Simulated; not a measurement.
Al3SiCN3:
```
Al3SiCN3
1.0
    3.12632     0.00000     0.00000
   -1.56316     2.70747     0.00000
    0.00000     0.00000     9.98640
Al N Si C
3 3 1 1
Cartesian
  1.56316   0.90249   9.98059
  0.00000   0.00000   2.45005
  1.56316   0.90249   4.89785
  1.56316   0.90249   1.94775
  0.00000   0.00000   4.39888
  1.56316   0.90249   6.86590
  0.00000   0.00000   7.60555
  0.00000   0.00000   9.33378
```

Relaxed with PBEsol (plane waves, PAW). Indices refer to the conventional cell of P3m1, a = b = 3.1263 Å, c = 9.9864 Å, α = β = 90.00°, γ = 120.00°.

Question: Simulate the powder diffraction pattern (neutron, λ = 1.5401 Å; lines above 1 %) up to 2θ = 90°.

Answer: Simulated powder pattern, neutron, λ = 1.5401 Å (kinematic, ideal powder, no thermal factors, coherent scattering alone; the 30 strongest lines at most, above 1 %, up to 2θ = 90°):

```json
[
 {"2θ (°)": "8.84", "d (Å)": "9.986", "I/Imax (%)": "3.3", "hkl": "(0001)"},
 {"2θ (°)": "17.74", "d (Å)": "4.993", "I/Imax (%)": "1.2", "hkl": "(0002)"},
 {"2θ (°)": "33.05", "d (Å)": "2.707", "I/Imax (%)": "66", "hkl": "(1 0 -1 0)"},
 {"2θ (°)": "35.93", "d (Å)": "2.497", "I/Imax (%)": "45", "hkl": "(0004)"},
 {"2θ (°)": "37.75", "d (Å)": "2.380", "I/Imax (%)": "87", "hkl": "(0 1 -1 2)+(1 0 -1 2)"},
 {"2θ (°)": "43.01", "d (Å)": "2.100", "I/Imax (%)": "2.9", "hkl": "(1 0 -1 3)+(0 1 -1 3)"},
 {"2θ (°)": "49.61", "d (Å)": "1.835", "I/Imax (%)": "40", "hkl": "(0 1 -1 4)+(1 0 -1 4)"},
 {"2θ (°)": "59.03", "d (Å)": "1.563", "I/Imax (%)": "96", "hkl": "(1 1 -2 0)"},
 {"2θ (°)": "65.79", "d (Å)": "1.418", "I/Imax (%)": "100", "hkl": "(0 1 -1 6)+(1 0 -1 6)"},
 {"2θ (°)": "69.34", "d (Å)": "1.354", "I/Imax (%)": "19", "hkl": "(2 0 -2 0)"},
 {"2θ (°)": "71.07", "d (Å)": "1.325", "I/Imax (%)": "89", "hkl": "(1 1 -2 4)"},
 {"2θ (°)": "72.22", "d (Å)": "1.307", "I/Imax (%)": "31", "hkl": "(2 0 -2 2)+(0 2 -2 2)"},
 {"2θ (°)": "75.77", "d (Å)": "1.254", "I/Imax (%)": "1.2", "hkl": "(0 2 -2 3)+(2 0 -2 3)"},
 {"2θ (°)": "76.18", "d (Å)": "1.248", "I/Imax (%)": "4.1", "hkl": "(0008)"},
 {"2θ (°)": "77.45", "d (Å)": "1.231", "I/Imax (%)": "2.1", "hkl": "(1 1 -2 5)"},
 {"2θ (°)": "80.64", "d (Å)": "1.190", "I/Imax (%)": "20", "hkl": "(2 0 -2 4)+(0 2 -2 4)"},
 {"2θ (°)": "85.58", "d (Å)": "1.134", "I/Imax (%)": "7.1", "hkl": "(1 0 -1 8)+(0 1 -1 8)"},
 {"2θ (°)": "87.89", "d (Å)": "1.110", "I/Imax (%)": "1.1", "hkl": "(0009)"}
]
```

The start of the workflow was typed in or built on a structure type; neither database checked (COD, Materials Project) lists it. Its standing as an ambient phase is unchecked. Symmetry was held in the PBEsol relaxation; whether a distortion lowers the energy is not shown.

Potentials: the earlier of the program's two PAW sets. The files were generated under PBE; for other functionals the program regenerates the frozen cores, and for LDA and PBEsol the local potential too.
